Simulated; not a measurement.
## Energy ranking of TmGaC structures

These are results of an electronic-structure code, DFT PBE, scalar-relativistic, plane waves, PAW, and for the lanthanide a 4f-in-core norm-conserving potential, not measurements. All cells share a 690 eV cutoff and Γ-centred k meshes spaced at most about 0.3 Å⁻¹ (about 0.25 or finer for metals, 2π included). No spin polarisation.

The zero of energy is the elements' standard structures at the same level; no fitted shifts are applied.

These are static total energies at zero pressure. Only the structures computed here compete, so a lower one can exist. The reference form of C is held partly by dispersion forces, which this level lacks.

Invented guesses were relaxed alike, and ends that match in structure were merged. ΔE counts from the first row. Coordination counts C atoms around Ga and Tm (those within 1.25 times the shortest such distance or 1.15 times the sum of covalent radii, 1.27 where that leaves under three; a plus sign parts nearer from farther groups; the shortest distance is added where it exceeds 1.18 times the sum of covalent radii). The ends were matched against large subsets of the Crystallography Open Database and the Materials Project, so a missing match doesn't prove that a structure is unreported.

| # | reached from | type and space group | atoms | Å³/atom | coordination | ΔE (meV/atom) | gap on mesh (eV) | in databases |
| --- | --- | --- | --- | --- | --- | --- | --- | --- |
| 1 | TbCoC type (Pmmm), changed on relaxing | P4/mmm (No. 123) | 3 | 16.0 | Tm 4, Ga 2 | 0 | 0.00 | no match |
| 2 | SrZnGe type (P-6m2) | P-6m2 (No. 187) | 3 | 14.6 | Tm 6, Ga 3 | 180 | 0.00 | no match |
| 3 | NdCuSn type (P6_3/mmc) | P6_3/mmc (No. 194) | 6 | 14.7 | Tm 6, Ga 3 | 220 | 0.00 | no match |
| 4 | random cell | P6/mmm (No. 191) | 6 | 16.0 | Tm 6, Ga 2+6 from 3.8 Å | 541 | 0.00 | no match |
| 5 | YCuSi type (P-6m2) | P-6m2 (No. 187) | 3 | 18.6 | Tm 3, Ga 6 from 3.1 Å | 662 | 0.00 | no match |
| 6 | random cell | P4mm (No. 99) | 3 | 20.9 | Tm 4, Ga 4 from 3.2 Å | 808 | 0.00 | no match |
| 7 | DyCoC type (P4/mmm) | P4/mmm (No. 123) | 3 | 18.4 | Tm 8 from 3.6 Å, Ga 4 | 1423 | 0.00 | no match |

The lowest: Space group P4/mmm (No. 123), tetragonal, a = 3.476 Å, c = 3.984 Å. Tm has 4 C at 2.46 Å, 8 Ga at 3.16 Å, 4 Tm at 3.48 Å and 2 Tm at 3.98 Å; Ga has 2 C at 1.99 Å, 8 Tm at 3.16 Å and 4 Ga at 3.48 Å; around C lie 2 Ga at 1.99 Å and 4 Tm at 2.46 Å. Its energy over the elements is −0.15 eV/atom. It lies below the elements, which doesn't yet make it stable against other compounds or structures. An observed structure of this formula, if there is one, may be missing.

```
Tm Ga C
1.0
     3.47643    0.00000    0.00000
     0.00000    3.47643    0.00000
     0.00000    0.00000    3.98401
Tm Ga C
1 1 1
Direct
  0.00000 0.00000 0.00000
  0.50000 0.50000 0.50000
  0.50000 0.50000 0.00000
```

The second: Space group P-6m2 (No. 187), hexagonal, a = 3.531 Å, c = 4.066 Å. Tm has 6 C at 2.88 Å, 6 Ga at 2.88 Å, 6 Tm at 3.53 Å and 2 Tm at 4.07 Å; Ga is surrounded by 3 C at 2.04 Å and 6 Tm at 2.88 Å; C is surrounded by 3 Ga at 2.04 Å and 6 Tm at 2.88 Å. Counting C atoms around Ga and Tm, the first has Tm 4, Ga 2 and the second has Tm 6, Ga 3. Cells relaxed within their symmetry can be saddle points. Some candidate types were left out of the draw beforehand, so a known form may be missing.

The lanthanide is trivalent by construction, without f bands, f moments or other valences. The reference runs of the other elements, and any phases without the lanthanide, used 420 eV, which shifts energies against them by under 10 meV/atom. The lanthanide's reference is the lowest of its hcp, dhcp and fcc cells.
